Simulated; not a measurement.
In PBE in a plane-wave PAW code, GeI₂ in the CdI2 type structure (P-3m1) relaxes to a = 4.302 Å, c = 7.758 Å. Ge has 6 nearest neighbours from 3.03 Å (octahedral); I has 3 nearest neighbours from 3.03 Å (trigonal pyramidal). Against the elements it lies at -0.35 eV/atom, with no fitted shifts.

The Kohn–Sham gap is 2.01 eV (indirect). The valence maximum lies on the H–A line, 72 % of the way from H and the conduction minimum at A. Electrons at the band edge weigh 0.22, 0.22, 2.0 mₑ (principal values). The hole mass is 0.83, 0.99, 10 mₑ (principal values).

The workflow started from an entry of the Crystallography Open Database (COD), which files this formula under 2 space groups. Its standing as an ambient phase is unchecked. The PBE relaxation kept the symmetry of its start; its stability against distortions is not shown here. The volume moved by 24 % from the start of the relaxation. A crystal of weakly bound layers computed without a dispersion correction: the cell and the soft elastic constants depend strongly on that. The references are the lowest solids computed at this level, not always the standard phases. Spin–orbit coupling is left out wherever it is not named.

Potentials: the later of the program's two PAW sets.
